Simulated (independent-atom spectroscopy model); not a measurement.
Calculated for a thin film: kinematic factor at the mean atomic weight, Rutherford cross section in the laboratory frame with L'Ecuyer screening, area = atoms × cross section. Energy loss, isotope splitting and nuclear resonances are left out, resolution is ideal, and atoms about as light as the ion give no peak. Conditions: 0.2 MeV ¹H ions, scattering angle 165°.

Q: Which composition gives this spectrum?

```csv
energy (keV),relative intensity
178.9,3.6
190.3,5.0
196.2,100.0
```

In this model the signal per atom, relative to the largest, is 0.0476 for the peak at 178.9, 0.198 for the peak at 190.3, 1.00 for the peak at 196.2.

A. Tl₄Br₃Cl
B. Tl₂Br₃Cl₅
C. Tl₄BrCl₃
D. Tl₅BrCl₄

A: C. Assignments: 178.9 Cl, 190.3 Br, 196.2 Tl. Intensity over signal per atom gives Cl 3.6/0.0476 ≈ 75, Br 5.0/0.198 ≈ 25, Tl 100.0/1.00 ≈ 100, in the ratio 3 : 1 : 4.
